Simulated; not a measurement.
NbNF₂:
```
CELL_PARAMETERS angstrom
      4.07954     0.00000     0.00000
      0.00000     4.07954     0.00000
      0.00000     0.00000     3.85486
ATOMIC_POSITIONS crystal
  Nb 0.00000 0.00000 0.00000
  N  0.00000 0.00000 0.50000
  F  0.50000 0.00000 0.00000
  F  0.00000 0.50000 0.00000
```

Relaxed with PBEsol. Special points in fractions of this cell's reciprocal vectors: Γ (0.000, 0.000, 0.000); X (0.000, 0.500, 0.000); M (0.500, 0.500, 0.000); Z (0.000, 0.000, 0.500); R (0.000, 0.500, 0.500); A (0.500, 0.500, 0.500).

Question: List the band energies nearest the Fermi level at these points for DFT-PBEsol with PAW potentials.

Answer: In eV from the Fermi level; about four levels below and three above (degenerate sets whole), none deeper than 8.9 eV; points with the same levels are listed once.

| k | below | above |
|---|---|---|
| Γ ↑ | -5.75 -0.67 -0.67 -0.22 | 0.05 0.16 0.16 |
| X ↑ | -5.93 -1.33 -0.64 -0.01 | 0.20 1.01 1.37 |
| M ↑ | -5.44 -1.26 -1.26 -0.07 | 1.40 1.40 1.93 |
| Z ↑ | -5.54 -3.27 -3.27 -0.15 | 2.19 4.56 4.68 4.68 |
| R ↑ | -6.00 -5.47 -3.22 -2.05 | 1.07 3.35 4.69 |
| A ↑ | -5.43 -5.40 -2.00 -2.00 | 2.00 4.84 4.84 |
| Γ ↓ | -5.75 -0.61 -0.61 -0.23 | 0.16 0.16 0.23 |
| X ↓ | -6.35 -5.93 -1.29 -0.58 | 0.17 0.20 1.00 |
| M ↓ | -6.40 -6.40 -5.44 -1.21 -1.21 | 0.11 1.41 1.41 |
| Z ↓ | -5.41 -3.24 -3.24 -0.16 | 2.19 4.57 4.70 4.70 |
| R ↓ | -6.00 -5.35 -3.18 -2.02 | 1.06 3.35 4.71 |
| A ↓ | -5.43 -5.27 -1.96 -1.96 | 1.99 4.86 4.86 |

Space group P4/mmm. The start of the workflow was typed in or built on a structure type; neither database checked (COD, Materials Project) lists it. Its standing as an ambient phase is unchecked. The cell was relaxed with PBEsol under the symmetry of its start; its stability against distortions is not shown here. The run is spin-polarised and keeps a small ferromagnetic moment of 0.07 μB per cell, mostly on N, which splits the ↑ and ↓ levels; it is not proven to be the lowest magnetic state. The cell computed holds one magnetic atom, so no antiferromagnetic order was within reach. Scalar-relativistic: spin–orbit coupling is off unless named, which matters more the heavier the elements.

Potentials: the earlier of the program's two PAW sets. The files were generated under PBE; for other functionals the program regenerates the frozen cores, and for LDA and PBEsol the local potential too.
